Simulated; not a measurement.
With plane-wave PAW HSE06, HfO$_{2}$ in the fluorite structure (Fm-3m) relaxes to a = 5.057 Å. Hf has 8 nearest neighbours from 2.19 Å (cubic); O has 4 nearest neighbours from 2.19 Å (tetrahedral).

It is gapped at this level: 5.41 eV (direct). The valence maximum lies at X and the conduction minimum at X (3 equivalent valleys). Gap from HSE06 with spin–orbit coupling: 5.42 eV (at the special points and the edges found without it; cutoff 600 eV, against 420 eV without it, so the small difference can't be put down to spin–orbit coupling).

The bulk modulus is 271 GPa. Bader charges are Hf +2.82, O -1.41 e.

This is a known high-temperature phase of the composition, computed here at zero pressure and temperature. Symmetry was held in the HSE06 relaxation; its stability against distortions is not shown here. The run is not spin-polarised. The hybrid was solved on a coarse mesh, the path and, where they were found, the r²SCAN edge points; its band edges are the extreme levels among these. Spin–orbit coupling is left out wherever it is not named.

Potentials: the earlier of the program's two PAW sets. The files were generated under PBE; for other functionals the program regenerates the frozen cores, and for LDA and PBEsol the local potential too.
